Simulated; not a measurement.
TiBe$_{2}$:
```
TiBe2
1.0
    0.00000     3.21629     3.21629
    3.21629     0.00000     3.21629
    3.21629     3.21629     0.00000
Ti Be
2 4
Direct
  0.75000   0.75000   0.75000
  0.50000   0.50000   0.50000
  0.12500   0.62500   0.12500
  0.12500   0.12500   0.12500
  0.62500   0.12500   0.12500
  0.12500   0.12500   0.62500
```
The run started spin-polarised and ended ferromagnetic, with 2.50 μB per cell (in experiment TiBe$_{2}$ is a strongly exchange-enhanced paramagnet and does not order).

Relaxed with r²SCAN. Special points in fractions of this cell's reciprocal vectors: Γ (0.000, 0.000, 0.000); X (0.500, 0.000, 0.500); U (0.625, 0.250, 0.625); K (0.375, 0.375, 0.750); L (0.500, 0.500, 0.500); W (0.500, 0.250, 0.750).

**Question.** List the band energies nearest the Fermi level at these points for r²SCAN (plane waves, PAW).

**Answer.** In eV from the Fermi level; about four levels below and three above (degenerate sets whole), none deeper than 8.9 eV; points with the same levels are listed once.

```csv
k,below,above
Γ ↑,-2.00 -2.00 -1.29 -1.29 -1.29,3.14 3.14 5.01
X ↑,-2.35 -2.35 -0.36 -0.36,0.50 0.50 1.83 1.83
U ↑,-1.01 -0.59 -0.29 -0.14,0.37 1.33 1.67
L ↑,-1.10 -1.10 -0.74 -0.74 -0.69,2.10 2.10 2.74
W ↑,-1.16 -1.16 -0.66 -0.66,0.19 0.19 1.68 1.68
Γ ↓,-1.73 -1.73 -1.73 -1.62 -1.62,0.13 0.13 0.13
X ↓,-2.58 -2.58 -2.14 -2.14,0.92 0.92 1.57 1.57
U ↓,-4.16 -2.21 -2.09 -0.24,0.17 0.93 1.03
L ↓,-2.22 -2.22 -2.18 -0.78 -0.78,0.94 0.94 1.11
W ↓,-3.73 -3.73 -0.46 -0.46,0.22 0.22 1.51 1.51
```

Space group Fd-3m (cubic Laves (MgCu2 type)). The workflow started from a Materials Project entry (that database holds measured and hypothetical structures alike); the Crystallography Open Database copy checked does not list it. Its standing as an ambient phase is unchecked. The r²SCAN relaxation kept the symmetry of its start; its stability against distortions is not shown here. The final state is ferromagnetic, chosen from 4 collinear starts compared on coarse meshes (ties went to the first, and starts can fall back to one state), not a proven ground state. Other orbital occupations within this spin state were not tried.

Potentials: the later of the program's two PAW sets.
